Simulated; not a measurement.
PbF4 in space group I4/mmm (No. 139; Pb on 2a, F on 4e, F on 4c) under volume change, DFT-r²SCAN+D4 with PAW potentials, shape and atoms relaxed at each volume.

| V (Å³/atom) | E − E(relaxed) (meV/atom) | P (GPa) | gap on the k-mesh (eV) |
|---|---|---|---|
| 13.114 | 15.0 | 4.23 | 2.72 |
| 13.546 | 6.1 | 2.45 | 2.72 |
| 13.978 | 1.4 | 1.07 | 2.72 |
| 14.411 | 0.0 | 0.01 | 2.73 |
| 14.843 | 1.1 | -0.76 | 2.74 |
| 15.275 | (withheld) | (withheld) | (withheld) |
| 15.708 | (withheld) | (withheld) | (withheld) |

Question: Fill in the missing entries.

Answer: 
- 15.708, E − E(relaxed) (meV/atom): 7.9
- 15.708, P (GPa): -1.65
- 15.708, gap on the k-mesh (eV): 2.77
- 15.275, E − E(relaxed) (meV/atom): 3.9
- 15.275, P (GPa): -1.29
- 15.275, gap on the k-mesh (eV): 2.75

Question: What does a third-order Birch–Murnaghan fit give for V₀, B₀ and B′?

Answer: V₀ = 14.42 Å³/atom, B₀ = 29.4 GPa, B′ = 9.2.

Question: How does the gap respond to pressure near equilibrium?

Answer: dE_g/d ln V ≈ 0.3 eV, so dE_g/dP = −(dE_g/d ln V)/B₀ ≈ -8.5 meV/GPa (for the gap sampled on this mesh).

The workflow started from a Materials Project entry (that database holds measured and hypothetical structures alike); the Crystallography Open Database files this formula in space group No. 139, but the cells were not matched. Whether it is the stable phase at ambient conditions was not checked. The r²SCAN+D4 relaxation kept the symmetry of its start; its stability against distortions is not shown here. Scalar-relativistic: spin–orbit coupling is off unless named, which matters more the heavier the elements.

Potentials: the later of the program's two PAW sets.
